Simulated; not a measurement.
Input:

GaAgSe$_{2}$:
```cif
data_Ag4Ga4Se8
_chemical_formula_sum 'Ag4 Ga4 Se8'
_space_group_name_H-M_alt 'I-42d'
_space_group_IT_number 122
_space_group_name_Hall 'I -4 2bw'
_cell_length_a 5.91601
_cell_length_b 5.91601
_cell_length_c 11.10478
_cell_angle_alpha 90.000
_cell_angle_beta 90.000
_cell_angle_gamma 90.000
loop_
_atom_site_label
_atom_site_type_symbol
_atom_site_symmetry_multiplicity
_atom_site_Wyckoff_symbol
_atom_site_fract_x
_atom_site_fract_y
_atom_site_fract_z
_atom_site_occupancy
Ag1 Ag 4 a 0.00000 0.00000 0.00000 1
Ga1 Ga 4 b 0.00000 0.00000 0.50000 1
Se1 Se 8 d 0.27511 0.25000 0.12500 1
```
(The calculation used a cell of 8 atoms; values per cell refer to that cell.)

This is the PBEsol-relaxed structure.

### Question
All from PBEsol (plane waves, PAW), unless another level is named. Estimate the hole effective mass.

### Answer
0.029, 0.76, 0.76 mₑ (principal values).

### Question
What about the band gap?

### Answer
0.23 eV (direct).

### Question
And the HSE06 gap on the PBEsol cell?

### Answer
1.35 eV.

### Question
Predict the valence-band maximum.

### Answer
at Γ.

Symmetry was held in the PBEsol relaxation. The run is not spin-polarised. Scalar-relativistic: spin–orbit coupling is off unless named, which matters more the heavier the elements.

Potentials: the later of the program's two PAW sets.
